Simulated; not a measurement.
A starting guess for SnS:

```yaml
crystal:
  lattice:
    - [3.96970, 0.00000, 0.00000]
    - [0.00000, 3.96970, 0.00000]
    - [0.00000, 0.00000, 6.98988]
  atoms:
    - { symbol: Sn, position: [0.00000, 0.50000, 0.00000] }
    - { symbol: Sn, position: [0.50000, 0.00000, 0.50000] }
    - { symbol: S, position: [0.00000, 0.00000, 0.25000] }
    - { symbol: S, position: [0.00000, 0.00000, 0.75000] }
```

Question: What pressure does plane-wave PAW PBE find here?

Answer: 4.2 GPa.

Question: Cell and atoms are relaxed under the start's symmetry. What changes?

Answer: The volume grows by 1.7 % and the energy changes by -83 meV/atom; space group P4_2/mmc. Structure at the end of this first relaxation, on a coarse k-mesh:
```yaml
crystal:
  lattice:
    - [3.78283, 0.00000, 0.00000]
    - [0.00000, 3.78283, 0.00000]
    - [0.00000, 0.00000, 7.82687]
  atoms:
    - { symbol: Sn, position: [0.00000, 0.50000, 0.00000] }
    - { symbol: Sn, position: [0.50000, 0.00000, 0.50000] }
    - { symbol: S, position: [0.00000, 0.00000, 0.25000] }
    - { symbol: S, position: [0.00000, 0.00000, 0.75000] }
```

The cell is a constructed one: a structure type filled with these elements; neither database checked (COD, Materials Project) lists it. It is not the phase usual at ambient conditions (space group No. 62). The PBE relaxation kept the symmetry of its start; its stability against distortions is not shown here. Scalar-relativistic: spin–orbit coupling is off unless named, which matters more the heavier the elements.

Potentials: the later of the program's two PAW sets.
